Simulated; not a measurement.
**HgF (I4/mmm), a sublattice moved along a line**

The calculation used DFT PBE+D3(BJ), scalar-relativistic, plane waves, PAW. Settings: plane waves to 420 eV, k-mesh 10×10×10 (Γ-centred), Gaussian smearing 0.05 eV. Spin–orbit coupling is left out, which matters for the heavy elements here. No spin polarisation. Energies are free energies at this smearing, counted from the undisturbed cell; pressure is positive in compression.

Zero of the scan (as given, not relaxed at this level; it stands at 2.0 GPa, and it needn't be the usual structure):

```yaml
crystal:
  lattice:
    - [-1.83000, 1.83000, 5.45000]
    - [1.83000, -1.83000, 5.45000]
    - [1.83000, 1.83000, -5.45000]
  atoms:
    - { symbol: Hg, position: [0.11100, 0.11100, 0.00000] }
    - { symbol: Hg, position: [0.88900, 0.88900, 0.00000] }
    - { symbol: F, position: [0.32300, 0.32300, 0.00000] }
    - { symbol: F, position: [0.67700, 0.67700, 0.00000] }
```

Every F atom is moved by x along the Cartesian unit vector (0.707, -0.707, 0.000); the cell and all other atoms stay fixed.

| x (Å) | ΔE (meV/cell) | force along x on the moved atoms (eV/Å) | pressure (GPa) | gap on the mesh (eV) |
| --- | --- | --- | --- | --- |
| -0.2000 | 39.9 | ? | ? | 1.29 |
| -0.1000 | 9.3 | 0.19 | 2.2 | 1.35 |
| 0.0000 | 0.0 | 0.00 | 2.0 | 1.36 |
| 0.1500 | 21.6 | -0.30 | 2.4 | 1.33 |

Give the withheld values.

force along x on the moved atoms (eV/Å) at x (Å) = -0.2000: 0.44; pressure (GPa) at x (Å) = -0.2000: 2.6.

Timing: 4 of the runs behind this (PBE+D3(BJ) single point; inputs of 4 atoms) needed 6.1 to 17 s of wall time each, on one thread (processor not recorded). The program was a development build.
